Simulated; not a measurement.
**Energy ranking of BeFeO3 structures**

The calculation used an electronic-structure code, DFT PBE, scalar-relativistic, plane waves, PAW. All cells share a 420 eV cutoff and Γ-centred k meshes spaced at most about 0.3 Å⁻¹ (about 0.25 or finer for metals, 2π included). Spin is collinear in cells that carry moments; the others ran without spin or lost their moments.

Energies over the elements count from the elements' standard structures at the same level (O₂ as a molecule), with no fitted energy shifts.

Temperature and zero-point effects are left out. Only the structures computed here compete, so a lower one can exist. Weakly bound directions are ill-defined at this level, which has no dispersion term (P6_3/mmc at 11.1 Å³/atom, P6_3/mmc at 10.5 Å³/atom, Pmma), and this can change margins and order among such cells. In such compounds of Fe a zero gap at this level may well be an artefact, since no Hubbard U is applied. A magnetic state wasn't ruled out in cells without spin, among them Pmma. The magnetic state reached may not be the lowest.

Invented guesses were relaxed alike, and ends that match in structure, energy and magnetic state were merged. ΔE counts from the first row. Coordination counts O atoms around Be and Fe (those within 1.25 times the shortest such distance or 1.15 times the sum of covalent radii).

```tsv
#	reached from	type and space group	atoms	Å³/atom	coordination	ΔE (meV/atom)	gap on mesh (eV)	moments
1	YScO3 type (P6_3/mmc)	P6_3/mmc (No. 194)	10	11.1	Be 3, Fe 6	0	0.00	parallel, 1.6 μB
2	YScO3 type (P6_3/mmc)	P6_3/mmc (No. 194)	10	10.5	Be 3, Fe 6	81	0.00	none
3	CuGeO3 type (Pmma)	Pmma (No. 51)	10	11.6	Be 4, Fe 4	311	0.00	none
```

The lowest: Space group P6_3/mmc (No. 194), hexagonal, a = 2.736 Å, c = 17.073 Å. Be has 3 O at 1.58 Å; around Fe lie 6 O at 1.88 Å; O on a site of symmetry 3m is surrounded by 3 Fe at 1.88 Å; O on a site of symmetry -6m2 is surrounded by 3 Be at 1.58 Å. Its energy over the elements is −1.72 eV/atom. Whether it is stable depends on the other phases of the system, which aren't compared here. An observed structure of this formula, if there is one, may be missing.

```cif
data_structure
_symmetry_space_group_name_H-M 'P 1'
_symmetry_Int_Tables_number 1
_cell_length_a 2.7361
_cell_length_b 2.7361
_cell_length_c 17.0727
_cell_angle_alpha 90.000
_cell_angle_beta 90.000
_cell_angle_gamma 120.000
_cell_volume 110.68
loop_
_atom_site_label
_atom_site_type_symbol
_atom_site_fract_x
_atom_site_fract_y
_atom_site_fract_z
_atom_site_occupancy
Be1 Be 0.66667 0.33333 0.75000 1
Be2 Be 0.33333 0.66667 0.25000 1
Fe1 Fe 0.00000 0.00000 0.50000 1
Fe2 Fe 0.00000 0.00000 0.00000 1
O1 O 0.66667 0.33333 0.55963 1
O2 O 0.66667 0.33333 0.94037 1
O3 O 0.00000 0.00000 0.75000 1
O4 O 0.00000 0.00000 0.25000 1
O5 O 0.33333 0.66667 0.44037 1
O6 O 0.33333 0.66667 0.05963 1
```

The second: Space group P6_3/mmc (No. 194), hexagonal, a = 2.752 Å, c = 16.038 Å. Around Be lie 3 O at 1.59 Å; Fe has 6 O at 1.86 Å; O on a site of symmetry 3m has 3 Fe at 1.86 Å; O on a site of symmetry -6m2 has 3 Be at 1.59 Å. Counting O atoms around Be and Fe, the first and the second both have Be 3, Fe 6. The first is the arrangement of the second with parallel moments up to 1.6 μB. Cells relaxed within their symmetry can be saddle points.

```yaml
crystal:
  lattice:
    - [2.75191, 0.00000, 0.00000]
    - [-1.37596, 2.38322, 0.00000]
    - [0.00000, 0.00000, 16.03781]
  atoms:
    - { symbol: Be, position: [0.66667, 0.33333, 0.75000] }
    - { symbol: Be, position: [0.33333, 0.66667, 0.25000] }
    - { symbol: Fe, position: [0.00000, 0.00000, 0.50000] }
    - { symbol: Fe, position: [0.00000, 0.00000, 0.00000] }
    - { symbol: O, position: [0.66667, 0.33333, 0.56037] }
    - { symbol: O, position: [0.66667, 0.33333, 0.93963] }
    - { symbol: O, position: [0.00000, 0.00000, 0.75000] }
    - { symbol: O, position: [0.00000, 0.00000, 0.25000] }
    - { symbol: O, position: [0.33333, 0.66667, 0.43963] }
    - { symbol: O, position: [0.33333, 0.66667, 0.06037] }
```

Some types were kept out of the candidates beforehand, so the set may lack a known form.
